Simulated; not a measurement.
A distorted cell of MoSe$_{2}$ (2H-MoS2 type, space group P6_3/mmc):

```
CELL_PARAMETERS angstrom
      3.27700     0.00000     0.00000
     -1.63850     2.83796     0.00000
      0.00000     0.00000    12.73102
ATOMIC_POSITIONS crystal
  Mo 0.27535 0.66667 0.27985
  Mo 0.66667 0.33333 0.75000
  Se 0.33333 0.66667 0.61852
  Se 0.66667 0.33333 0.11852
  Se 0.66667 0.33333 0.38148
  Se 0.33333 0.66667 0.88148
```

The numbers are results of PBE-D3(BJ) (plane waves to 420 eV, PAW, scalar-relativistic), not measurements. k mesh 9×9×2 (Γ-centred), Fermi-Dirac smearing 0.05 eV. Energies are smeared free energies. Stress and pressure are positive under compression. As the smearing reaches across the gap at some points, energies and forces of such displacements shift with the k mesh and the smearing. MoSe2 is run without spin polarisation. MoSe2 was relaxed with its symmetry unable to fall. The PAW data are the program's earlier set.

### Question
What forces act on the atoms (eV/Å, Cartesian)?

### Answer
| atom | Fx | Fy | Fz |
|---|---|---|---|
| Mo1 | 4.206 | 0.586 | -9.146 |
| Mo2 | -0.004 | -0.001 | -0.017 |
| Se3 | -0.011 | -0.001 | -0.017 |
| Se4 | -0.589 | 0.038 | 2.222 |
| Se5 | -3.593 | -0.622 | 6.905 |
| Se6 | -0.010 | 0.000 | 0.053 |

### Question
Give the stress tensor in GPa and the pressure.

### Answer
```
    6.8      4.4     -4.6
    4.4      6.8     -1.2
   -4.6     -1.2      5.5
```
The pressure, a third of the trace, is 6.4 GPa.

### Question
In it atom 1 sits (-0.190, 0.000, 0.380) Å away from its relaxed site. What is its energy relative to the relaxed cell?

### Answer
2210 meV/cell.

(A displaced cell: forces are minus the slopes of the energy, force constants its curvatures, and phonons follow from these.)
